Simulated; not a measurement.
Zr in space group P6/mmm (No. 191; Zr on 1a, Zr on 2d), a = b = 4.971 Å, c = 3.112 Å, α = β = 90.00°, γ = 120.00°.

Relaxed with PBEsol.

**Question.** Which orbitals make up the states near the Fermi level in PBEsol in a plane-wave PAW code?

**Answer.** Within 0.5 eV of the Fermi level: Zr 4d 89 %, Zr 5s 6 %. Projections are on Löwdin-orthogonalised atomic valence shells; empty p or d shells of many metals are not among them.

**Question.** Tabulate the density of states.

**Answer.** States/eV per cell of 3 atoms, in 0.25 eV bins, energy from the Fermi level.

```tsv
E (eV)	total	Zr 4d	Zr 5s	Zr 4p
-5.70	0.00	0.00	0.00	0.00
-5.45	0.08	0.00	0.07	0.00
-5.20	0.16	0.00	0.14	0.00
-4.95	0.22	0.00	0.20	0.00
-4.70	0.28	0.01	0.25	0.01
-4.45	0.34	0.01	0.30	0.01
-4.20	0.41	0.02	0.35	0.01
-3.95	0.50	0.05	0.41	0.02
-3.70	0.63	0.10	0.49	0.02
-3.45	0.91	0.24	0.61	0.03
-3.20	0.91	0.31	0.55	0.03
-2.95	2.80	1.73	0.97	0.05
-2.70	3.13	2.18	0.84	0.05
-2.45	3.23	2.57	0.58	0.05
-2.20	3.81	3.04	0.66	0.07
-1.95	3.40	2.93	0.37	0.06
-1.70	4.24	3.73	0.37	0.08
-1.45	4.29	3.92	0.24	0.07
-1.20	3.30	3.04	0.14	0.05
-0.95	3.84	3.53	0.14	0.07
-0.70	4.75	4.27	0.21	0.09
-0.45	4.08	3.62	0.20	0.07
-0.20	1.86	1.65	0.12	0.02
0.05	3.30	2.94	0.21	0.04
0.30	4.09	3.65	0.28	0.04
0.55	3.51	3.12	0.23	0.03
0.80	3.42	3.02	0.24	0.03
1.05	4.62	4.07	0.25	0.04
1.30	6.75	6.07	0.25	0.06
1.55	5.65	5.03	0.20	0.06
1.80	3.30	2.99	0.14	0.02
2.05	2.97	2.73	0.12	0.01
```

This is a known high-pressure phase of the composition, computed here at zero pressure and temperature. The PBEsol relaxation kept the symmetry of its start; of distortions, only those at the zone centre were tested. The run is not spin-polarised. Axis ratios of metals converge slowly with the k-mesh, so a and c are less sure than the volume. Scalar-relativistic: spin–orbit coupling is off unless named, which matters more the heavier the elements.

Potentials: the earlier of the program's two PAW sets. The files were generated under PBE; for other functionals the program regenerates the frozen cores, and for LDA and PBEsol the local potential too.
